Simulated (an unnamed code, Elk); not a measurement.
**Core holes on Y in elemental Y**

```
CELL_PARAMETERS angstrom
3.60775 0.00000 0.00000
-1.80387 3.12440 0.00000
0.00000 0.00000 5.84455
ATOMIC_POSITIONS crystal
Y 0.33333 0.66667 0.25000
Y 0.66667 0.33333 0.75000
```

The cell is held at a set volume and isn't relaxed, so it needn't be at zero pressure.

Computed with Elk 11.2.3 (with local patches); functional PBE, scalar-relativistic. Settings: a Γ-centred 8×8×5 k mesh, Fermi–Dirac smearing of 0.082 eV, R·Kmax = 7, lmax = 8, sphere radii Y 2.86 bohr, no spin polarisation. Methods: all-electron APW+lo with Dirac cores.

Elk's basis wasn't converged run by run.

Part or all of an electron is taken from a core state of atom 1 (Y) and put into the lowest empty bands, so the cell stays neutral. The hole repeats at 3.6 Å and is shared by both spins, which makes its energy higher than that of a spin-polarised hole, most of all for deep s shells.

| hole | ground-state level below the Fermi level (eV) | ΔE per electron (eV) | level below the new Fermi level (eV) | valence charge drawn into the sphere (e) |
| --- | --- | --- | --- | --- |
| 0.50 in 3p3/2 | 277.29 | 282.04 | 286.78 | ? |
| 1.00 in 3p3/2 | 277.29 | 286.70 | 295.94 | ? |

(1) Fill in "valence charge drawn into the sphere (e)" for the row "0.50 in 3p3/2".

(2) What belongs in the row "1.00 in 3p3/2", column "valence charge drawn into the sphere (e)"?

(3) Which two entries should agree by Slater's transition-state argument, and do they?

(4) What does the unnamed code give on PAW files with a hole dataset, in the same cell and mesh (cutoff 420 eV, files made under PBE, valence with spin)?

(5) Replace the atom by Zr (the equivalent core). How alike is the screening?

Answers

(1) 0.442.

(2) 0.939.

(3) The level at half a hole and the energy of the whole hole: 286.78 against 286.70 eV, a difference of 0.08 eV. The whole hole costs 9.4 eV more than the depth of the ground-state level.

(4) 3p 290.21 eV. For p, d and f shells these are weighted means of the spin–orbit lines, which lie above the line of higher j. The two programs treat the hole's spin and the core's relativity in different ways, so their absolute values needn't agree.

(5) The sphere gains 0.926 e over the ground state, against 0.939 e of valence charge with the whole hole.

Wall time with 2 atoms in the input: unnamed code, 13 s, on one thread of Arm Neoverse V1. Time covers all that its run computed. The hosts were shared, and the unnamed code was a development build.
